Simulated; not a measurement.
A starting guess for LaSi$_{2}$:

```yaml
crystal:
  lattice:
    - [-2.14050, 2.14050, 6.87500]
    - [2.14050, -2.14050, 6.87500]
    - [2.14050, 2.14050, -6.87500]
  atoms:
    - { symbol: Si, position: [0.41600, 0.41600, 0.00000] }
    - { symbol: Si, position: [0.16600, 0.66600, 0.50000] }
    - { symbol: Si, position: [0.33400, 0.83400, 0.50000] }
    - { symbol: Si, position: [0.58400, 0.58400, 0.00000] }
    - { symbol: La, position: [0.00000, 0.00000, 0.00000] }
    - { symbol: La, position: [0.75000, 0.25000, 0.50000] }
```

What pressure and largest force component does DFT-r²SCAN with PAW potentials find here?

3.4 GPa and 0.20 eV/Å.

Cell and atoms are relaxed under the start's symmetry. What changes?

The volume grows by 4.1 % and the energy changes by -13 meV/atom; space group I4_1/amd. Structure at the end of this first relaxation, on a coarse k-mesh:
```yaml
crystal:
  lattice:
    - [-2.19636, 2.19636, 6.80066]
    - [2.19636, -2.19636, 6.80066]
    - [2.19636, 2.19636, -6.80066]
  atoms:
    - { symbol: Si, position: [0.41413, 0.41413, 0.00000] }
    - { symbol: Si, position: [0.16413, 0.66413, 0.50000] }
    - { symbol: Si, position: [0.33587, 0.83587, 0.50000] }
    - { symbol: Si, position: [0.58587, 0.58587, 0.00000] }
    - { symbol: La, position: [0.00000, 0.00000, 0.00000] }
    - { symbol: La, position: [0.75000, 0.25000, 0.50000] }
```

The workflow started from an entry of the Crystallography Open Database (COD). Whether it is the stable phase at ambient conditions was not checked. The r²SCAN relaxation kept the symmetry of its start; whether a distortion lowers the energy is not shown. Scalar-relativistic: spin–orbit coupling is off unless named, which matters more the heavier the elements.

Potentials: the later of the program's two PAW sets.
